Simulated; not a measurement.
Pt:
```cif
data_Pt
_chemical_formula_sum 'Pt1'
_space_group_name_H-M_alt 'P 1'
_space_group_IT_number 1
_cell_length_a 2.77039
_cell_length_b 2.77039
_cell_length_c 2.77039
_cell_angle_alpha 60.000
_cell_angle_beta 60.000
_cell_angle_gamma 60.000
loop_
_space_group_symop_operation_xyz
  'x, y, z'
loop_
_atom_site_label
_atom_site_type_symbol
_atom_site_fract_x
_atom_site_fract_y
_atom_site_fract_z
_atom_site_occupancy
Pt1 Pt 0.00000 0.00000 0.00000 1
```

Relaxed with PBEsol.

Q: Which orbitals make up the states near the Fermi level in PBEsol in a plane-wave PAW code?

A: Within 0.5 eV of the Fermi level: Pt 5d 96 %. Projections are on Löwdin-orthogonalised atomic valence shells; empty p or d shells of many metals are not among them.

Q: Tabulate the density of states.

A: States/eV per cell of 1 atom, in 0.25 eV bins, energy from the Fermi level.

| E (eV) | total | Pt 5d | Pt 6s |
|---|---|---|---|
| -7.85 | 0.18 | 0.03 | 0.15 |
| -7.60 | 0.24 | 0.06 | 0.17 |
| -7.35 | 0.47 | 0.23 | 0.24 |
| -7.10 | 0.64 | 0.38 | 0.25 |
| -6.85 | 0.93 | 0.63 | 0.28 |
| -6.60 | 1.19 | 0.91 | 0.27 |
| -6.35 | 1.42 | 1.19 | 0.22 |
| -6.10 | 1.34 | 1.18 | 0.15 |
| -5.85 | 1.26 | 1.15 | 0.10 |
| -5.60 | 1.13 | 1.06 | 0.06 |
| -5.35 | 0.84 | 0.81 | 0.02 |
| -5.10 | 1.30 | 1.24 | 0.03 |
| -4.85 | 1.28 | 1.23 | 0.03 |
| -4.60 | 1.33 | 1.27 | 0.05 |
| -4.35 | 1.49 | 1.40 | 0.07 |
| -4.10 | 1.54 | 1.42 | 0.08 |
| -3.85 | 1.77 | 1.62 | 0.10 |
| -3.60 | 2.15 | 1.98 | 0.11 |
| -3.35 | 2.08 | 1.96 | 0.07 |
| -3.10 | 1.25 | 1.14 | 0.08 |
| -2.85 | 1.22 | 1.12 | 0.06 |
| -2.60 | 1.08 | 0.99 | 0.05 |
| -2.35 | 1.24 | 1.16 | 0.05 |
| -2.10 | 1.44 | 1.36 | 0.05 |
| -1.85 | 1.47 | 1.39 | 0.05 |
| -1.60 | 1.22 | 1.15 | 0.04 |
| -1.35 | 1.12 | 1.06 | 0.03 |
| -1.10 | 1.09 | 1.03 | 0.03 |
| -0.85 | 1.08 | 1.03 | 0.03 |
| -0.60 | 1.19 | 1.14 | 0.03 |
| -0.35 | 1.45 | 1.40 | 0.04 |
| -0.10 | 2.02 | 1.96 | 0.04 |
| 0.15 | 1.44 | 1.38 | 0.05 |
| 0.40 | 0.78 | 0.71 | 0.06 |
| 0.65 | 0.28 | 0.19 | 0.07 |
| 0.90 | 0.28 | 0.17 | 0.08 |
| 1.15 | 0.28 | 0.16 | 0.08 |
| 1.40 | 0.28 | 0.14 | 0.09 |
| 1.65 | 0.28 | 0.13 | 0.09 |
| 1.90 | 0.28 | 0.12 | 0.10 |
| 2.15 | 0.28 | 0.11 | 0.10 |
| 2.40 | 0.28 | 0.10 | 0.11 |
| 2.65 | 0.27 | 0.09 | 0.11 |
| 2.90 | 0.27 | 0.08 | 0.11 |
| 3.15 | 0.27 | 0.07 | 0.11 |
| 3.40 | 0.26 | 0.06 | 0.11 |
| 3.65 | 0.25 | 0.05 | 0.10 |
| 3.90 | 0.25 | 0.04 | 0.10 |
| 4.15 | 0.24 | 0.04 | 0.10 |
| 4.40 | 0.23 | 0.03 | 0.10 |
| 4.65 | 0.22 | 0.03 | 0.10 |

Space group Fm-3m (fcc (Cu type)). The cell was relaxed with PBEsol under the symmetry of its start. The run is not spin-polarised. Scalar-relativistic: spin–orbit coupling is off unless named, which matters more the heavier the elements.

Potentials: the earlier of the program's two PAW sets. The files were generated under PBE; for other functionals the program regenerates the frozen cores, and for LDA and PBEsol the local potential too.
